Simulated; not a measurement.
Ru3W (Cu3Au type, Pm-3m), a = b = c = 3.8173 Å, α = β = γ = 90.00°.

Relaxed with PBEsol.

### Question
Decompose the optical modes at the zone centre into irreducible representations, and say which are infrared and Raman allowed.

### Answer
Point group m-3m: Γ_opt = 2T1u + T2u. Infrared: T1u. Raman: none.

### Question
Assign frequencies (DFPT, PBEsol (plane waves, PAW)).

### Answer
T1u 119, T2u 165, T1u 192 cm⁻¹.

The cell is a constructed one: a structure type filled with these elements; neither database checked (COD, Materials Project) lists it. Whether it is the stable phase at ambient conditions was not checked. Symmetry was held in the PBEsol relaxation; its stability against distortions is not shown here. The run is not spin-polarised. As this level gives no gap, phonon frequencies hold no LO–TO term and depend on the k-mesh and smearing (Fermi–Dirac, 0.1 eV here). Scalar-relativistic: spin–orbit coupling is off unless named, which matters more the heavier the elements.

Potentials: the earlier of the program's two PAW sets. The files were generated under PBE; for other functionals the program regenerates the frozen cores, and for LDA and PBEsol the local potential too.
